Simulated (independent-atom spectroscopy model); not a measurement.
# Ion backscattering of BaTi₄Bi₄O₁₅

Material: BaTi₄Bi₄O₁₅, density 7.536 g/cm³ (from a DFT-relaxed cell). Calculated for a thin film: kinematic factor at the mean atomic weight, Rutherford cross section in the laboratory frame with L'Ecuyer screening, area = atoms × cross section. Energy loss, isotope splitting and nuclear resonances are left out, resolution is ideal, and atoms about as light as the ion give no peak.

Conditions: 2 MeV ⁴He ions, scattering angle 150°.

| energy (keV) | assignment | relative intensity | kinematic factor | cross section (b/sr) |
| --- | --- | --- | --- | --- |
| 770 | O | 3.2 | 0.3848 | 0.0850 |
| 1463 | Ti | 7.0 | 0.7314 | 0.709 |
| 1794 | Ba | 11.5 | 0.8969 | 4.61 |
| 1862 | Bi | 100.0 | 0.9310 | 10.1 |
